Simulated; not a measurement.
## Y₅F and its competing phases

These are results of DFT PBE, scalar-relativistic, plane waves, PAW, not measurements. All cells share a 420 eV cutoff and Γ-centred k meshes spaced about 0.3 Å⁻¹ or finer (0.25 for metals, 2π included). No spin polarisation.

Energies over the elements count from the elements' standard structures at the same level (F₂ as a molecule), with no fitted energy shifts.

These are static total energies at zero pressure.

The competitors are the elements and 2 reference phases of this chemical system (from databases or known types: YF, YF3), relaxed at the same level; other known phases may be missing.

The candidate was reached from: random cell.

```xyz
6
Lattice="-4.0266 4.0266 2.5321 4.0266 -4.0266 2.5321 4.0266 4.0266 -2.5321" Properties=species:S:1:pos:R:3 pbc="T T T"
Y     5.6293    0.7981    0.0000
Y    -1.6028    3.2285    2.5321
Y     3.2285    1.6028    2.5321
Y     0.7981    2.4238    0.0000
Y     0.0000    0.0000    2.5321
F     0.0000    0.0000    0.0000
```

Q: Is it stable, and against what?

A: Not stable. Its formation energy is -0.758 eV/atom. The lowest competing mixture at this composition is this:

| phase | space group | source | share of atoms | ΔE_f (eV/atom) |
| --- | --- | --- | --- | --- |
| Y | - | element | 0.7778 | 0.000 |
| YF3 | Pnma (No. 62) | COD | 0.2222 | -4.114 |

The mixture lies at -0.914 eV/atom, and the candidate lies 156 meV/atom above it. The candidate matches no cell in the subsets of the Crystallography Open Database and the Materials Project at hand. It is metastable at best. Phonons aren't part of this comparison.
